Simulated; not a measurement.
GaSe:
```
CELL_PARAMETERS angstrom
      3.77181     0.00000     0.00000
     -1.88591     3.26649     0.00000
      0.00000     0.00000    16.69332
ATOMIC_POSITIONS crystal
  Ga 0.33333 0.66667 0.17693
  Ga 0.66667 0.33333 0.82307
  Ga 0.66667 0.33333 0.67693
  Ga 0.33333 0.66667 0.32307
  Se 0.33333 0.66667 0.60787
  Se 0.66667 0.33333 0.39213
  Se 0.66667 0.33333 0.10787
  Se 0.33333 0.66667 0.89213
```

Relaxed with r²SCAN. Special points in fractions of this cell's reciprocal vectors: Γ (0.000, 0.000, 0.000); M (0.500, 0.000, 0.000); K (0.333, 0.333, 0.000); A (0.000, 0.000, 0.500); L (0.500, 0.000, 0.500); H (0.333, 0.333, 0.500).

Task: List the band energies nearest the valence-band maximum at these points for r²SCAN in a plane-wave PAW code.

Result: In eV from the valence-band maximum; about four levels below and three above (degenerate sets whole), none deeper than 8.9 eV; points with the same levels are listed once.

```csv
k,below,above
Γ,-1.20 -1.20 -1.20 -1.14 -1.14 0.00,1.60 2.30 2.81
M,-2.36 -2.21 -2.12 -1.79,1.77 1.86 2.22
K,-2.17 -2.17 -2.12 -2.12,2.06 2.45 3.25 3.25
A,-1.16 -1.16 -1.16 -1.16 -0.63 -0.63,2.02 2.02 2.84 2.84
L,-2.38 -2.38 -1.96 -1.96,1.97 1.97 2.11 2.11
H,-2.37 -2.37 -1.95 -1.95,2.23 2.23 3.17 3.17
```

Space group P6_3/mmc. The cell was relaxed with r²SCAN under the symmetry of its start. A crystal of weakly bound layers computed without a dispersion correction: the cell and the soft elastic constants depend strongly on that. Spin–orbit coupling is left out wherever it is not named.

Potentials: the earlier of the program's two PAW sets.
